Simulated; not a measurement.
Cu3N:
```yaml
crystal:
  lattice:
    - [0.00000, 2.73928, 2.73928]
    - [2.73928, 0.00000, 2.73928]
    - [2.73928, 2.73928, 0.00000]
  atoms:
    - { symbol: N, position: [0.00000, 0.00000, 0.00000] }
    - { symbol: Cu, position: [0.50000, 0.50000, 0.50000] }
    - { symbol: Cu, position: [0.25000, 0.25000, 0.25000] }
    - { symbol: Cu, position: [0.75000, 0.75000, 0.75000] }
```

Relaxed with PBEsol. Special points in fractions of this cell's reciprocal vectors: Γ (0.000, 0.000, 0.000); X (0.500, 0.000, 0.500); U (0.625, 0.250, 0.625); K (0.375, 0.375, 0.750); L (0.500, 0.500, 0.500); W (0.500, 0.250, 0.750).

Task: List the band energies nearest the Fermi level at these points for plane-wave PAW PBEsol.

Result: In eV from the Fermi level; about four levels below and three above (degenerate sets whole), none deeper than 8.9 eV; points with the same levels are listed once.

```tsv
k	below	above
Γ	-1.58 -1.58 -0.11 -0.11 -0.11	6.47 6.47 6.47
X	-1.61 -1.41 -1.41 -1.38	0.45 4.04 4.60
U	-1.42 -1.40 -1.35 -1.29	1.20 3.50 4.03
L	-1.79 -1.79 -1.64 -0.96	0.02 0.02 3.05
W	-1.85 -1.85 -1.38 -1.38 -1.24	2.69 2.98 4.13 4.13
```

Space group Fm-3m. The cell is a constructed one: a structure type filled with these elements; neither database checked (COD, Materials Project) lists it. COD files the formula under space group No. 221, so this cell is another polymorph or a model. Whether it is the stable phase at ambient conditions was not checked. Symmetry was held in the PBEsol relaxation. At this level the phase is dynamically unstable (imaginary phonons). No spin polarisation was allowed.

Potentials: the earlier of the program's two PAW sets. The files were generated under PBE; for other functionals the program regenerates the frozen cores, and for LDA and PBEsol the local potential too.
